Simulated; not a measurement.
Consider the following.

CaMo$_{2}$O$_{6}$:
```yaml
crystal:
  lattice:
    - [3.79042, 0.00000, 0.00000]
    - [0.00000, 3.83493, 0.00000]
    - [0.00000, 0.00000, 17.31742]
  atoms:
    - { symbol: Mo, position: [0.00000, 0.25013, 0.57850] }
    - { symbol: Mo, position: [0.50000, 0.25014, 0.42228] }
    - { symbol: Mo, position: [0.50000, 0.74986, 0.92228] }
    - { symbol: Mo, position: [0.00000, 0.74987, 0.07850] }
    - { symbol: O, position: [0.00000, 0.25013, 0.68549] }
    - { symbol: O, position: [0.50000, 0.25012, 0.31470] }
    - { symbol: O, position: [0.50000, 0.74988, 0.81470] }
    - { symbol: O, position: [0.00000, 0.74987, 0.18549] }
    - { symbol: O, position: [0.00000, 0.25013, 0.45001] }
    - { symbol: O, position: [0.50000, 0.25012, 0.54935] }
    - { symbol: O, position: [0.50000, 0.74988, 0.04935] }
    - { symbol: O, position: [0.00000, 0.74987, 0.95001] }
    - { symbol: O, position: [0.00000, 0.75013, 0.58053] }
    - { symbol: O, position: [0.50000, 0.75013, 0.42266] }
    - { symbol: O, position: [0.50000, 0.24987, 0.92266] }
    - { symbol: O, position: [0.00000, 0.24987, 0.08053] }
    - { symbol: Ca, position: [0.00000, 0.75013, 0.74647] }
    - { symbol: Ca, position: [0.00000, 0.24987, 0.24647] }
```

This is the PBE+D3(BJ)-relaxed structure.

Problem. All from plane-wave PAW PBE+D3(BJ), unless another level is named. Predict the electronic character.

Solution. metallic (no gap).

Problem. Next, the formation energy from the elements (no fitted shifts)?

Solution. -202 kJ/mol of atoms.

Problem. And the gap with spin–orbit coupling?

Solution. none (metallic).

Space group Amm2. A made-up cell: these elements were put on the sites of a structure type; neither database checked (COD, Materials Project) lists it. Its standing as an ambient phase is unchecked. Symmetry was held in the PBE+D3(BJ) relaxation; its stability against distortions is not shown here. The run is not spin-polarised. No Hubbard U is applied. The references are the lowest solids computed at this level, not always the standard phases (solids in place of the gases). Scalar-relativistic: spin–orbit coupling is off unless named, which matters more the heavier the elements.

Potentials: the later of the program's two PAW sets.
